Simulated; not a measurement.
**Data sheet: SiC$_{2}$ (DFT)**

SiC$_{2}$:
Space group P4₂/mmc (No. 131); a = b = 3.156 Å, c = 6.870 Å, α = β = γ = 90.00°

| atom | site | symmetry | x | y | z |
|---|---|---|---|---|---|
| Si | 2e | -4m2 | 0.0000 | 0.0000 | 0.2500 |
| C | 4i | 2mm. | 0.0000 | 0.5000 | 0.0992 |

Space group P4_2/mmc (No. 131); conventional cell a = b = 3.156 Å, c = 6.870 Å, α = β = γ = 90.00°.

Method: PBEsol in a plane-wave PAW code. The cell and atoms are relaxed at this level. Other levels are named where they apply.

Cell and energy:

```json
{
  "volume_per_atom": "11.41 Å³",
  "density": "2.53 g/cm³",
  "Formation energy from the elements (no fitted shifts)": "0.43 eV/atom"
}
```

Electronic structure:

```json
{
 "electronic_character": "metallic (no gap)",
 "Density of states at the Fermi level": "0.13 states/eV per atom (mean over ±0.08 eV)"
}
```

Mechanics:

```json
{
  "Bulk modulus (Birch–Murnaghan fit)": "1620 kbar",
  "Pressure derivative B′": "3.6"
}
```

Phonons:

```json
{
 "highest_zone_centre_frequency": "1499 cm⁻¹",
 "zone_centre_stability": "no imaginary mode at Γ"
}
```

The start of the workflow was typed in or built on a structure type; neither database checked (COD, Materials Project) lists it. Its standing as an ambient phase is unchecked. Symmetry was held in the PBEsol relaxation. Its formation energy is positive at this level, so the cell may be metastable or incomplete. As this level gives no gap, phonon frequencies hold no LO–TO term and depend on the k-mesh and smearing (Fermi–Dirac, 0.1 eV here). The references are the lowest solids computed at this level, not always the standard phases.

Potentials: the earlier of the program's two PAW sets. The files were generated under PBE; for other functionals the program regenerates the frozen cores, and for LDA and PBEsol the local potential too.
